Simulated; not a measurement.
CaSi2 in space group R-3m (No. 166; Ca on 6c, Si on 6c, Si on 6c) under volume change, plane-wave PAW LDA, shape and atoms relaxed at each volume.

```tsv
V (Å³/atom)	E − E(relaxed) (meV/atom)	P (GPa)
18.796	___	___
19.415	17.5	4.76
20.035	___	___
20.655	0.0	0.00
21.274	3.8	-1.90
21.894	14.3	-3.53
```

Fill in the missing entries.


- 18.796, E − E(relaxed) (meV/atom): 41.5
- 18.796, P (GPa): 7.72
- 20.035, E − E(relaxed) (meV/atom): 4.2
- 20.035, P (GPa): 2.21

What does a third-order Birch–Murnaghan fit give for V₀, B₀ and B′?

V₀ = 20.66 Å³/atom, B₀ = 68.0 GPa, B′ = 3.9.

The first step of the workflow began from a Materials Project structure, measured or hypothetical; the Crystallography Open Database copy checked does not list it. COD files the formula under space group No. 164, so this cell is another polymorph or a model. Whether it is the stable phase at ambient conditions was not checked. The LDA relaxation kept the symmetry of its start; of distortions, only those at the zone centre were tested.

Potentials: the later of the program's two PAW sets.
